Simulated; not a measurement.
Consider the following.

Bi2EuSe3:
```cif
data_Bi2EuSe3
_chemical_formula_sum 'Se3 Bi2 Eu1'
_space_group_name_H-M_alt 'P 1'
_space_group_IT_number 1
_cell_length_a 4.60528
_cell_length_b 4.60528
_cell_length_c 9.23969
_cell_angle_alpha 90.000
_cell_angle_beta 90.000
_cell_angle_gamma 120.000
loop_
_space_group_symop_operation_xyz
  'x, y, z'
loop_
_atom_site_label
_atom_site_type_symbol
_atom_site_fract_x
_atom_site_fract_y
_atom_site_fract_z
_atom_site_occupancy
Se1 Se 0.33333 0.66667 0.67241 1
Bi1 Bi 0.66667 0.33333 0.84662 1
Se2 Se 0.00000 0.00000 0.00000 1
Bi2 Bi 0.33333 0.66667 0.15338 1
Se3 Se 0.66667 0.33333 0.32759 1
Eu1 Eu 0.00000 0.00000 0.50000 1
```
The run is spin-polarised, in the one order tried: ferromagnetic.

This is the r²SCAN+D4-relaxed structure.

Task: All from plane-wave PAW r²SCAN+D4, unless another level is named. Predict the Bader charges.

Result: Se -1.12 to -0.76, Bi +0.75, Eu +1.50 e.

Space group P-3m1. A made-up cell: Bi2Se3, stacked one layer a period, with one Eu a cell put between the layers; neither database checked (COD, Materials Project) lists it. Whether it is the stable phase at ambient conditions was not checked. The r²SCAN+D4 relaxation kept the symmetry of its start; whether a distortion lowers the energy is not shown. The final state is ferromagnetic, the only order run, not a proven ground state. The cell computed holds one magnetic atom, so no antiferromagnetic order was within reach. The 4f shell is in the valence, and the state reached may lie above the lowest one. Other orbital occupations within this spin state were not tried. No Hubbard U is applied. Scalar-relativistic: spin–orbit coupling is off unless named, which matters more the heavier the elements.

Potentials: the later of the program's two PAW sets.
